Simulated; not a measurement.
**MgO: predicting SCF behaviour**

The cell (2 atoms) is MgO as a measured crystal structure (space group Fm-3m). Source: COD entry 9006456; the sample's temperature and pressure aren't taken into account, and it need not be the stable phase.

```xyz
2
Lattice="0.0000 2.1055 2.1055 2.1055 0.0000 2.1055 2.1055 2.1055 0.0000" Properties=species:S:1:pos:R:3 pbc="T T T"
Mg    0.0000    0.0000    0.0000
O     2.1055    2.1055    2.1055
```

Site labels below count the atoms in this order, from 1.

Method: development build ahead of 0.2.0, DFT, r2SCAN, PAW, plane waves, scalar-relativistic.

- Plane-wave cutoff: 500 eV
- k-point mesh: 8×8×8 (Γ-centred)
- Occupations: Gaussian smearing, 0.05 eV
- Spin: off

The starting density is a sum of atomic densities corrected by a trained network, so it is already close to self-consistency.

Gaps of semilocal functionals run low against measured ones.

Default run: converged in 6 iterations, with a gap of 5.64 eV on the k-mesh. The search for lower states is off, and runs that name a mixer don't switch to direct minimisation.

(1) Outcome with Fermi–Dirac width 0.003 eV, no switch to direct minimisation (limit 50 iterations)?

(2) Change to linear mixing, β 0.7, no preconditioner (limit 50 iterations). Does it converge, and to what?

(3) What happens with linear mixing, β 0.1, no preconditioner (limit 50 iterations)?

(4) Change to cutoff 180 eV (limit 50 iterations). Does it converge, and to what?

(5) Rank these settings by the iterations they needed, fewest first.
A. Broyden, β 0.7, history 16, no preconditioner
B. linear mixing, β 0.7, no preconditioner
C. Anderson, β 0.02, history 8, no preconditioner
D. direct minimisation

Answers

(1) Converged in 6 iterations: free energy unchanged, zero-width estimate unchanged.

(2) Converged in 47 iterations: the same free energy.

(3) Not converged after 50 iterations. 

(4) Converged in 7 iterations: free energy shifted by +7131 meV/atom, so these numbers say nothing of the material, pressure 8.7 GPa against -0.8.

(5) D (4), A (6), C (10), B (47).

Cost: 8 timed runs behind this (inputs of 2 atoms; 1 unconverged or failed) lasted 0.43 to 2.4 s of wall time each (median 1.1 s), on 2 threads of Arm Neoverse V2. Launch command: `dft run input.yaml --threads 2 --pin off --max-ram 5120MiB --backend cpu --events-out ev --progress --plain --runs-dir out`. The hosts were shared with other jobs, which can slow a run.
